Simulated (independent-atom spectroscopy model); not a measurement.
**Angle-resolved photoemission from 0.5 nm Sn on SiO₂**

Simulated: angle-resolved photoelectron peak ratio of a uniform film on a substrate, with effective attenuation lengths from TPP-2M inelastic mean free paths (nominal band gaps) corrected for elastic scattering by the single-scattering albedo, Dirac-Hartree-Slater cross sections, magic-angle geometry in the dipole approximation. Angles are from the surface normal. Film Sn (7.22 g/cm³) on SiO₂ (2.2 g/cm³), photon energy 1486.7 eV, peaks Sn 3d5/2 (film) and O 1s (substrate).

Attenuation lengths: 1.77 nm for the film peak in the film, 1.70 nm for the substrate peak in the film and 2.59 nm in the substrate.

The ratio is R = R∞·[1 − exp(−d/(L_f cos θ))]/exp(−d/(L_s cos θ)), with L_f and L_s the first two lengths and R∞ = 2.827 the ratio of the bulk signals, which holds the third.

```
emission angle (°)  film/substrate ratio
                 0                 0.933
                10                 0.950
                20                  1.00
                30                  1.10
                40                  1.28
                45                  1.41
                50                  1.59
                55                  1.84
```
